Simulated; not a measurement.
Formation energies in the C–Zr system, lowest calculated structure of each composition. The numbers are results of r2SCAN (plane waves to 500 eV, PAW, scalar-relativistic), not measurements. Element references, the lowest calculated here: C (R-3m), Zr (P6/mmm, not the ambient form).

```json
[
 {"phase": "C", "x(Zr)": "0.000", "space group": "R-3m", "E_f (eV/atom)": "0.00", "above hull (eV/atom)": "0.00"},
 {"phase": "ZrC2", "x(Zr)": "0.333", "space group": "Cmcm", "E_f (eV/atom)": "-0.11", "above hull (eV/atom)": "0.56"},
 {"phase": "ZrC", "x(Zr)": "0.500", "space group": "Fm-3m", "E_f (eV/atom)": "-1.00", "above hull (eV/atom)": "0.00"},
 {"phase": "Zr", "x(Zr)": "1.000", "space group": "P6/mmm", "E_f (eV/atom)": "0.00", "above hull (eV/atom)": "0.00"}
]
```

For ZrC2 a lower structure may exist, so the energies are upper bounds and are not judged. On the hull: ZrC.

Hull of the energies calculated here, no anion corrections, zero temperature, no zero-point energy; an uncalculated phase could lie lower. Values are rounded to 0.01 eV/atom. Not shown to be the ambient phase of their composition (a lower form may be missing, and a cell relaxed within its start's symmetry can be a saddle point): ZrC2 (Cmcm). The compounds carry no spin polarisation.
